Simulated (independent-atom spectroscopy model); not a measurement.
# Electron backscattering and penetration of Ta₂N₃

Material: Ta₂N₃, density 13.415 g/cm³ (from a DFT-relaxed cell). Monte Carlo simulation with 6000 electron tracks, free-atom Dirac elastic cross sections and the Joy-Luo stopping power; no straggling, secondaries or channelling.

Beam tilt 70° from the normal.

```
beam (keV)  backscatter coefficient  mean exit energy / beam energy  depth holding 99 % of tracks (nm)  median deposition depth (nm)  radius holding 90 % of exits (nm)
        10                     0.65                            0.83                                220                            51                                120
        15                     0.66                            0.83                                410                            98                                230
        50                     0.68                            0.86                               2800                           730                               1400
```

Run: 1.2 s of CPU time on 1 thread of Intel(R) Xeon(R) Processor @ 2.60GHz (shared host), peak memory 0.87 GiB.
